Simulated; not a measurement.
Relaxed SnS₂ (CdI2 type):

```xyz
6
Lattice="7.2521 0.0000 0.0000 -1.8130 3.1402 0.0000 0.0000 0.0000 5.5735" Properties=species:S:1:pos:R:3 pbc="T T T"
Sn     0.0000     0.0000     0.0000
Sn     3.6260     0.0000     0.0000
S      0.0000     2.0935     1.4738
S      3.6260     2.0935     1.4738
S      1.8130     1.0467     4.0997
S      5.4391     1.0467     4.0997
```

In this cell atom 1 (Sn, nearest neighbour S at 2.560 Å; its periodic images, 3.6 Å or more away, move with it) is moved by u·(1.000, 0.000, 0.000) + v·(0.000, 0.000, 1.000); the rest is frozen.

The numbers are results of PBEsol-D3(BJ) (plane waves to 420 eV, PAW, scalar-relativistic), not measurements. k mesh 9×9×5 (Γ-centred), Fermi-Dirac smearing 0.05 eV. Energies are smeared free energies. Compression counts positive. Points where atoms come too close for the PAW data are left out (x in tables, blank in figures). As the smearing reaches across the gap at some points, energies and forces of such displacements shift with the k mesh and the smearing. SnS2 was relaxed with its symmetry unable to fall. The zero of ΔE is the undisplaced structure. Axes are in Å.

ΔE (meV/cell), with u across and v down:

```
v \ u   -0.640  -0.320  0.000  0.320  0.640
------  ------  ------  -----  -----  -----
-0.640       x    3806   2323   3292      x
-0.320    4235    1563    632   1261   3784
0.000     2631     613      0    613   2631
0.320     3784    1261    632   1563   4235
0.640        x    3292   2323   3806      x
```

P (GPa), with u across and v down:

```csv
v \ u,-0.640,-0.320,0.000,0.320,0.640
-0.640,x,9.4,5.8,9.3,x
-0.320,11.8,4.0,1.6,4.0,11.7
0.000,8.4,2.0,0.0,2.0,8.4
0.320,11.7,4.0,1.6,4.0,11.8
0.640,x,9.3,5.8,9.4,x
```

Key numbers:

Lowest place on the grid: u = 0.000 Å, v = 0.000 Å (0 meV/cell).

(A displaced cell: forces are minus the slopes of the energy, force constants its curvatures, and phonons follow from these.)
